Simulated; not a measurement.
Below is a relaxed structure of Ga2CuAs2P. The cell was found from a structure generator's guess, not taken from experiment.

The calculation used an electronic-structure code, DFT PBE+D3(BJ), scalar-relativistic, plane waves, PAW. Cutoff 420 eV, Γ-centred mesh, Gaussian smearing, no spin polarisation.

The sheet is periodic along a and b; c holds vacuum.

```yaml
crystal:
  periodic: [true, true, false]
  lattice:
    - [3.95651, 0.00000, 0.00000]
    - [-1.97825, 3.42644, 0.00000]
    - [0.00000, 0.00000, 40.31915]
  atoms:
    - { symbol: Ga, position: [0.00000, 0.00000, 0.21822] }
    - { symbol: Ga, position: [0.00000, 0.00000, 0.28047] }
    - { symbol: Cu, position: [0.00000, 0.00000, 0.36399] }
    - { symbol: P, position: [0.66667, 0.33333, 0.36147] }
    - { symbol: As, position: [0.33333, 0.66667, 0.20030] }
    - { symbol: As, position: [0.66667, 0.33333, 0.30424] }
```

The zero of energy is the elements' standard structures at the same level; no fitted shifts are applied. The references include black phosphorus.

Question: What layer group does it have?

Answer: p3m1 (No. 69). In-plane cell: a = 3.957 Å, b = 3.957 Å, γ = 120.0°, thickness 6.60 Å between the outermost nuclei. Ga at height 0.72 Å has 3 As at 2.40 Å and 1 Ga at 2.51 Å; Ga at height 3.23 Å has 3 As at 2.48 Å and 1 Ga at 2.51 Å; Cu at height 6.60 Å has 3 P at 2.29 Å; P at height 6.50 Å has 3 Cu at 2.29 Å and 1 As at 2.31 Å.

Question: How far does it lie from the elements in energy?

Answer: +0.18 eV/atom. The separate elements lie lower, so it is unstable against them.

Question: Is it a metal?

Answer: Yes, bands cross the Fermi level on the 12×12×1 mesh.

The last run used a 12×12×1 mesh for its 6-atom cell and Gaussian smearing of 0.10 eV. A structure relaxed within its symmetry needn't be a true minimum.

Wall time of the runs with 6 atoms in the input, where recorded: PBE+D3(BJ) single point, 41 s; PBE+D3(BJ) cell relaxation (2 runs), 9.5 to 23 min each. They ran on one thread of Arm Neoverse N1. Launch command: `dft run input.yaml --threads 1 --pin off --max-ram 2560MiB --backend cpu --events-out ev --progress --plain --runs-dir out`. The times give a sense of scale, and aren't a controlled comparison. The hosts were shared, so the times are rough. The program was a development build.
